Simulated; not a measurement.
Here is the system:

Relaxed NbN (rock salt):

```yaml
crystal:
  lattice:
    - [0.00000, 2.21059, 2.21059]
    - [2.21059, 0.00000, 2.21059]
    - [2.21059, 2.21059, 0.00000]
  atoms:
    - { symbol: N, position: [0.00000, 0.00000, 0.00000] }
    - { symbol: Nb, position: [0.50000, 0.50000, 0.50000] }
```

In each cell atom 2 (Nb, nearest neighbour N at 2.211 Å; its periodic images, 3.1 Å or more away, move with it) moves by s·(0.000, 0.000, 1.000) (along Cartesian z), the rest being held.

Method: PBE (plane waves to 420 eV, PAW, scalar-relativistic). k mesh 15×15×15 (Γ-centred), Fermi-Dirac smearing 0.05 eV. The energy includes the smearing's −TS. With partly filled bands, energies and forces of such displacements shift with the k mesh and the smearing. NbN is run without spin polarisation. NbN was relaxed with its symmetry unable to fall. The PAW data are the program's earlier set. This is a high-temperature form of NbN. ΔE is measured from the undisplaced structure.

The scan covers s from -0.440 to 0.440 Å in 11 points.

Is this a single well or a double well?

A single well with its minimum at or next to zero displacement.

Is the energy the same for equal positive and negative displacements?

Even: the same for both signs. With its periodic images moving along, the atom's site symmetry in this cell is m-3m.

What is the energy change at s = 0.440 Å?

1054 meV/cell.

What force acts on the atom along the line at s = -0.440 Å?

6.84 eV/Å.

What is the force constant k = d²E/ds² of this move at s = 0?

6.74 eV/Å².

(For displaced atoms, the force is minus the slope of the energy, and its curvature is a force constant, which sets phonon frequencies.)
